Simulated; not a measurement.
Data:

Ga3Mo:
```cif
data_Ga3Mo
_chemical_formula_sum 'Ga3 Mo1'
_space_group_name_H-M_alt 'P 1'
_space_group_IT_number 1
_cell_length_a 3.91030
_cell_length_b 3.91030
_cell_length_c 3.91030
_cell_angle_alpha 90.000
_cell_angle_beta 90.000
_cell_angle_gamma 90.000
loop_
_space_group_symop_operation_xyz
  'x, y, z'
loop_
_atom_site_label
_atom_site_type_symbol
_atom_site_fract_x
_atom_site_fract_y
_atom_site_fract_z
_atom_site_occupancy
Ga1 Ga 0.00000 0.50000 0.50000 1
Ga2 Ga 0.50000 0.50000 0.00000 1
Ga3 Ga 0.50000 0.00000 0.50000 1
Mo1 Mo 0.00000 0.00000 0.00000 1
```

This is the PBEsol-relaxed structure.

Q: All from DFT-PBEsol with PAW potentials, unless another level is named. Estimate the formation energy from the elements (no fitted shifts).

A: 0.12 eV/atom.

Q: Next, the density of states at the Fermi level?

A: 1.1 states/eV per atom (mean over ±0.08 eV).

Q: What about the gap with spin–orbit coupling?

A: none (metallic).

Space group Pm-3m (Cu3Au type). A made-up cell: these elements were put on the sites of a structure type; neither database checked (COD, Materials Project) lists it. Whether it is the stable phase at ambient conditions was not checked. The cell was relaxed with PBEsol under the symmetry of its start. At this level the phase is mechanically unstable. The run is not spin-polarised. The references are the lowest solids computed at this level, not always the standard phases. Spin–orbit coupling is left out wherever it is not named.

Potentials: the earlier of the program's two PAW sets. The files were generated under PBE; for other functionals the program regenerates the frozen cores, and for LDA and PBEsol the local potential too.
